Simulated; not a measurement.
BiClO in space group P4/nmm (No. 129; Bi on 2c, Cl on 2c, O on 2a) under volume change, the unnamed program at the LDA level (PAW), shape and atoms relaxed at each volume.

```tsv
V (Å³/atom)	E − E(relaxed) (meV/atom)	P (GPa)	gap on the k-mesh (eV)
16.121	39.8	9.17	2.74
16.653	?	?	?
17.184	3.6	2.30	2.62
17.715	0.0	0.00	2.55
18.247	2.7	-1.56	2.49
18.778	8.8	-2.14	2.46
19.310	?	?	?
```

Task: Some entries are withheld; supply them.

Result: 
- 16.653, E − E(relaxed) (meV/atom): 16.0
- 16.653, P (GPa): 5.33
- 16.653, gap on the k-mesh (eV): 2.69
- 19.310, E − E(relaxed) (meV/atom): 16.1
- 19.310, P (GPa): -2.21
- 19.310, gap on the k-mesh (eV): 2.48

Task: What does a third-order Birch–Murnaghan fit give for V₀, B₀ and B′?

Result: V₀ = 17.73 Å³/atom, B₀ = 55.1 GPa, B′ = 13.5. These are fit parameters for this whole volume range, not sharp properties at V₀: on expansion the layers part (c grows while a hardly changes), which the fit form follows poorly, and the table's pressures next to V₀ imply a stiffer crystal than this B₀.

The workflow started from a Materials Project entry (that database holds measured and hypothetical structures alike); the Crystallography Open Database files this formula in space group No. 129, but the cells were not matched. Its standing as an ambient phase is unchecked. Symmetry was held in the LDA relaxation; phonons on a q-mesh show no instability. A crystal of weakly bound layers computed without a dispersion correction: the cell and the soft elastic constants depend strongly on that. Scalar-relativistic: spin–orbit coupling is off unless named, which matters more the heavier the elements.

Potentials: the later of the program's two PAW sets.
